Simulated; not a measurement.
Values for one crystal, relaxed and computed with plane-wave PAW PBEsol; other levels are named.

Volume per atom: 21.23 Å³
Electronic character: metallic (no gap)
Density of states at the Fermi level: 0.14 states/eV per atom (mean over ±0.08 eV)
Formation energy from the elements (no fitted shifts): 0.036 eV/atom

Task: Which of these materials gives this?
A. Sb2Mo, Cmc2_1 (Mo on 4a, Sb on 4a, Sb on 4a)
B. MoN2, R3m (Mo on 3a, N on 3a, N on 3a)
C. Si2Mo, Fddd (Si on 16f, Mo on 8a)
D. MoN, P6_3mc (Mo on 6c, Mo on 2a, N on 6c, N on 2b)

Result: A, Sb2Mo, Cmc2_1 (Mo on 4a, Sb on 4a, Sb on 4a)

The start of the workflow was typed in or built on a structure type; neither database checked (COD, Materials Project) lists it. Whether it is the stable phase at ambient conditions was not checked. Symmetry was held in the PBEsol relaxation; whether a distortion lowers the energy is not shown. The run is not spin-polarised. The volume moved by -18 % from the start of the relaxation. The references are the lowest solids computed at this level, not always the standard phases. Scalar-relativistic: spin–orbit coupling is off unless named, which matters more the heavier the elements.

Potentials: the earlier of the program's two PAW sets. The files were generated under PBE; for other functionals the program regenerates the frozen cores, and for LDA and PBEsol the local potential too.
